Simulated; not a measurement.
A starting guess for YN:

```
CELL_PARAMETERS angstrom
      3.02177     0.00000     0.00000
      0.00000     3.02177     0.00000
      0.00000     0.00000     3.02177
ATOMIC_POSITIONS crystal
  Y  0.00000 0.00000 0.00000
  N  0.50000 0.50000 0.50000
```

What pressure does plane-wave PAW r²SCAN find here?

-6.0 GPa.

Cell and atoms are relaxed under the start's symmetry. What changes?

The volume shrinks by 4.0 % and the energy changes by -11 meV/atom; space group Pm-3m. Structure at the end of this first relaxation, on a coarse k-mesh:
```
CELL_PARAMETERS angstrom
      2.98129     0.00000     0.00000
      0.00000     2.98129     0.00000
      0.00000     0.00000     2.98129
ATOMIC_POSITIONS crystal
  Y  0.00000 0.00000 0.00000
  N  0.50000 0.50000 0.50000
```

The start of the workflow was typed in or built on a structure type; neither database checked (COD, Materials Project) lists it. COD files the formula under space group No. 225, so this cell is another polymorph or a model. Whether it is the stable phase at ambient conditions was not checked. The cell was relaxed with r²SCAN under the symmetry of its start; whether a distortion lowers the energy is not shown. The run is not spin-polarised.

Potentials: the earlier of the program's two PAW sets. The files were generated under PBE; for other functionals the program regenerates the frozen cores, and for LDA and PBEsol the local potential too.
